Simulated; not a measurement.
TeW:
Space group Pm-3m (No. 221); a = 3.301 Å, b = 3.301 Å, c = 3.301 Å, α = 90.00°, β = 90.00°, γ = 90.00°

| atom | site | symmetry | x | y | z |
|---|---|---|---|---|---|
| W | 1a | m-3m | 0.0000 | 0.0000 | 0.0000 |
| Te | 1b | m-3m | 0.5000 | 0.5000 | 0.5000 |

Relaxed with PBEsol.

### Question
Decompose the optical modes at the zone centre into irreducible representations, and say which are infrared and Raman allowed.

### Answer
Point group m-3m: Γ_opt = T1u. Infrared: T1u. Raman: none.

### Question
Assign frequencies (DFPT, PBEsol in a plane-wave PAW code).

### Answer
T1u 135 cm⁻¹.

A made-up cell: these elements were put on the sites of a structure type; neither database checked (COD, Materials Project) lists it. Whether it is the stable phase at ambient conditions was not checked. Symmetry was held in the PBEsol relaxation; its stability against distortions is not shown here. The run is not spin-polarised. As this level gives no gap, phonon frequencies hold no LO–TO term and depend on the k-mesh and smearing (Fermi–Dirac, 0.1 eV here). Spin–orbit coupling is left out wherever it is not named.

Potentials: the earlier of the program's two PAW sets. The files were generated under PBE; for other functionals the program regenerates the frozen cores, and for LDA and PBEsol the local potential too.
